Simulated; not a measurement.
Computed with DFT PBE, scalar-relativistic, plane waves, PAW. All cells share a 420 eV cutoff and Γ-centred k meshes spaced at most about 0.3 Å⁻¹ (about 0.25 or finer for metals, 2π included). No spin polarisation.

These are static total energies at zero pressure.

Two forms of V3O were relaxed alike.

A.

Space group Pm-3m (No. 221). a = 3.608 Å, b = 3.608 Å, c = 3.608 Å, α = 90.00°, β = 90.00°, γ = 90.00°
```json
{"atom": "V", "site": "3c", "symmetry": "4/mm.m", "x": "0.5000", "y": "0.0000", "z": "0.5000"}
{"atom": "O", "site": "1a", "symmetry": "m-3m", "x": "0.0000", "y": "0.0000", "z": "0.0000"}
```

B.

Space group Fm-3m (No. 225). a = 5.742 Å, b = 5.742 Å, c = 5.742 Å, α = 90.00°, β = 90.00°, γ = 90.00°
| atom | site | symmetry | x | y | z |
| --- | --- | --- | --- | --- | --- |
| V | 4b | m-3m | 0.5000 | 0.0000 | 0.0000 |
| V | 8c | -43m | 0.2500 | 0.7500 | 0.7500 |
| O | 4a | m-3m | 0.0000 | 0.0000 | 0.0000 |

Question: Which would you expect to be lower, and how large is the difference?

Answer: A is lower, by 194 meV/atom. A has space group Pm-3m (No. 221), 11.7 Å³/atom and no gap on its mesh; B has the BiF3 (D0_3) type, space group Fm-3m (No. 225), 11.8 Å³/atom and no gap. Counting V atoms around O (those within 1.25 times the shortest such distance or 1.15 times the sum of covalent radii; a plus sign parts nearer from farther groups), A has O 12 and B has O 8+6. Even the lower one lies +0.18 eV/atom against the reference forms of the elements (uncorrected), so neither is stable at this level. In A, around V lie 4 O at 2.55 Å and 8 V at 2.55 Å; O is surrounded by 12 V at 2.55 Å. In B, V on a site of symmetry m-3m is surrounded by 8 V at 2.49 Å and 6 O at 2.87 Å; around V on a site of symmetry -43m lie 4 O at 2.49 Å, 4 V at 2.49 Å and 6 V at 2.87 Å; around O lie 8 V at 2.49 Å and 6 V at 2.87 Å. Both come from invented guesses.

In Pm-3m, Fm-3m an odd number of electrons in the primitive cell allows no gap without spin; a larger cell or a magnetic state could open one. A magnetic state wasn't ruled out in cells without spin, among them Fm-3m. No Hubbard U is applied to the 3d shell of V. Cells relaxed within their symmetry can be saddle points.
